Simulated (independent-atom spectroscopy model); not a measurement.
LiFeSnO₄: electron-excited X-ray lines

Material: LiFeSnO₄, density 4.862 g/cm³ (from a DFT-relaxed cell). Calculated thin-foil intensities (RBEB ionisation, xraylib yields and rates) for an ideal detector. Only a fixed set of main lines is modelled (Kα, Kβ; from Sc Lℓ, Lη, Lα, Lβ1-4,6,15, Lγ1-3; from Gd Mα and Mβ, which are rough), and Siegbahn partners within 80 eV are merged at their weighted mean. Lines under 0.5 % are left out.

Conditions: 60 keV beam, spectrum up to 40 keV.

```
energy (keV)  assignment  relative intensity
       0.525     O Kα1,2               100.0
       0.615       Fe Lℓ                 3.8
       0.628       Fe Lη                 1.0
       0.705    Fe Lα1,2                35.8
       0.718      Fe Lβ1                10.2
       0.792    Fe Lβ3,4                 2.0
       3.045       Sn Lℓ                 1.5
       3.443    Sn Lα1,2                40.2
       3.663      Sn Lβ1                16.9
       3.734    Sn Lβ3,4                 7.0
       3.905   Sn Lβ2,15                 4.8
       4.132      Sn Lγ1                 2.0
       4.376    Sn Lγ2,3                 1.4
       6.400    Fe Kα1,2                37.7
       7.058    Fe Kβ1,3                 5.1
      25.044      Sn Kα2                 1.8
      25.271      Sn Kα1                 3.3
      28.471    Sn Kβ1,3                0.92
```

Q: How do the shares of the listed intensity compare with the atomic fractions?

A: O: 36.3 % of the intensity, 57.1 % of the atoms; Fe: 34.7 % of the intensity, 14.3 % of the atoms; Sn: 29.0 % of the intensity, 14.3 % of the atoms. Ionisation cross sections and fluorescence yields differ from line to line. No peak is listed for Li (not excited, outside the range or under the cut).
